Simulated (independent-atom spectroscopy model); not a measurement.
## Na₄CoO₃: electron backscattering and penetration

Material: Na₄CoO₃, density 2.814 g/cm³ (from a cell in the Crystallography Open Database). Monte Carlo simulation with 6000 electron tracks, free-atom Dirac elastic cross sections and the Joy-Luo stopping power; no straggling, secondaries or channelling.

Beam tilt 0° from the normal.

```tsv
beam (keV)	backscatter coefficient	mean exit energy / beam energy	depth holding 99 % of tracks (nm)	median deposition depth (nm)	radius holding 90 % of exits (nm)
3	0.18	0.63	130	48	73
10	0.16	0.63	950	360	560
20	0.16	0.60	3100	1200	2000
```

Run: 0.73 s of CPU time on 1 thread of Intel(R) Xeon(R) Processor @ 2.60GHz (shared host), peak memory 0.87 GiB.
